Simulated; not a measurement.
FeCo:
```yaml
crystal:
  lattice:
    - [1.39061, -1.99058, 0.00000]
    - [1.39061, 1.99058, 0.00000]
    - [0.00000, 0.00000, 3.94294]
  atoms:
    - { symbol: Fe, position: [0.50000, 0.50000, 0.50000] }
    - { symbol: Co, position: [0.00000, 0.00000, 0.00000] }
```
The run is spin-polarised; directions of the spins, atom by atom: ↑ ↑.

Relaxed with PBEsol. Special points in fractions of this cell's reciprocal vectors: Γ (0.000, 0.000, 0.000); Y (-0.500, 0.500, 0.000); C0 (-0.372, 0.628, 0.000); Σ0 (0.372, 0.372, 0.000); Z (0.000, 0.000, 0.500); A0 (0.372, 0.372, 0.500); E0 (-0.372, 0.628, 0.500); T (-0.500, 0.500, 0.500); S (0.000, 0.500, 0.000); R (0.000, 0.500, 0.500).

**Question.** List the band energies nearest the Fermi level at these points for PBEsol (plane waves, PAW).

**Answer.** In eV from the Fermi level; about four levels below and three above (degenerate sets whole), none deeper than 8.9 eV; … stands for higher levels left out; points with the same levels are listed once.

```csv
k,below,above
Γ ↑,-1.44 -1.34 -0.22 -0.08,6.86 …
Y ↑,-0.52 -0.49 -0.25 -0.03,6.64 9.37 …
C0 ↑,-1.48 -1.43 -1.41 -0.91,3.52 4.25 6.92
Z ↑,-1.88 -1.63 -1.56 -1.38,15.40 …
A0 ↑,-1.41 -1.29 -1.07 -1.05,6.29 6.45 6.70
T ↑,-2.15 -1.80 -0.78 -0.05,4.52 4.53 6.88
S ↑,-1.98 -1.56 -1.55 -0.94,1.45 1.95 10.58
R ↑,-0.42 -0.18 -0.07 -0.01,6.63 …
Γ ↓,-2.34 -1.16 -1.10 -0.82,0.11 0.35 0.43
Y ↓,-3.76 -3.72 -2.34 -0.07,0.71 1.13 1.20
C0 ↓,-3.35 -3.10 -2.53 -1.65,0.60 0.63 0.85
Z ↓,-1.20 -0.94 -0.26 -0.05,0.40 0.92 1.11
A0 ↓,-2.52 -2.38 -2.08 -2.06,0.73 0.80 1.28
T ↓,-2.54 -1.14 -0.47 -0.18,0.57 1.15 2.52
S ↓,-2.59 -2.12 -2.04 -1.58,0.05 0.60 1.22
R ↓,-4.27 -2.50 -2.16 -0.06,0.24 0.42 0.50
```

Space group Cmmm. The workflow started from a Materials Project entry (that database holds measured and hypothetical structures alike); the Crystallography Open Database copy checked does not list it. With Fe and Co taken as one species the cell has the higher symmetry Im-3m, so it may be an ordered model of a mixed-site phase. It is not the phase usual at ambient conditions (space group No. 221). The cell was relaxed with PBEsol under the symmetry of its start; whether a distortion lowers the energy is not shown. The final state is ferromagnetic, chosen from 5 collinear starts compared on coarse meshes (ties went to the first, and starts can fall back to one state), not a proven ground state.

Potentials: the earlier of the program's two PAW sets. The files were generated under PBE; for other functionals the program regenerates the frozen cores, and for LDA and PBEsol the local potential too.
